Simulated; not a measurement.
An input:

Input:
```yaml
crystal:
  lattice:
    - [-2.1676744107, 2.1676744107, 5.2105105207]
    - [2.1676744107, -2.1676744107, 5.2105105207]
    - [2.1676744107, 2.1676744107, -5.2105105207]
  atoms:
    - { symbol: La, position: [0.0, 0.0, 0.0] }
    - { symbol: As, position: [0.3794476058, 0.3794476058, 0.0] }
    - { symbol: As, position: [0.6205523942, 0.6205523942, 0.0] }
    - { symbol: Pd, position: [0.25, 0.75, 0.5] }
    - { symbol: Pd, position: [0.75, 0.25, 0.5] }
kpoints:
  mp_grid: { grid: [13, 13, 13] }
  band_path:
    path:
      - [[0.0, 0.0, 0.0], [0.0, 0.0, 0.5], [0.25, 0.25, 0.25], [0.0, 0.5, 0.0], [0.0, 0.0, 0.0], [0.5, 0.5, -0.5], [0.2932680732, 0.7067319268, -0.2932680732]]  # Γ-X-P-N-Γ-M-S
      - [[-0.2932680732, 0.2932680732, 0.2932680732], [0.0, 0.0, 0.0]]  # S_0-Γ
      - [[0.0, 0.0, 0.5], [-0.0865361464, 0.0865361464, 0.5]]  # X-R
      - [[0.5, 0.5, -0.0865361464], [0.5, 0.5, -0.5]]  # G-M
    npoints: 12
hamiltonian:
  xc: r2scan
  pseudopotentials: { paw: { folder: ./paw }, kind: paw }
scf:
  n_extra_bands: 10
  convergence: { dr2_threshold: 0.0000000001 }
  occupations: { method: gaussian, width: 0.05 }
checkpoint: { write: metal.run }
output:
  forces: true
  stress: true
  eigenvalues: true
  cutoff_correction: 700 eV
  dos:
    e_range: [-15.0, 12.0]
    de: 0.05
    nscf_kmesh: { grid: [20, 20, 20] }
    projected: { site_lists: { cell: [As, La, Pd] } }
```

How many symmetry operations and irreducible k-points will the run report?

16 operations, 196 of 2197 k-points.

With a cutoff of 500 eV, how many plane waves at Γ?

2459.

It took roughly 12 core-minutes on shared server cores.

Space group I4/mmm. The workflow started from a Materials Project entry (that database holds measured and hypothetical structures alike); the Crystallography Open Database copy checked does not list it. Its standing as an ambient phase is unchecked. The cell was relaxed with r²SCAN under the symmetry of its start; whether a distortion lowers the energy is not shown. The run is not spin-polarised. Scalar-relativistic: spin–orbit coupling is off unless named, which matters more the heavier the elements.

Potentials: the earlier of the program's two PAW sets. The files were generated under PBE; for other functionals the program regenerates the frozen cores, and for LDA and PBEsol the local potential too.

The program is a plane-wave DFT code.
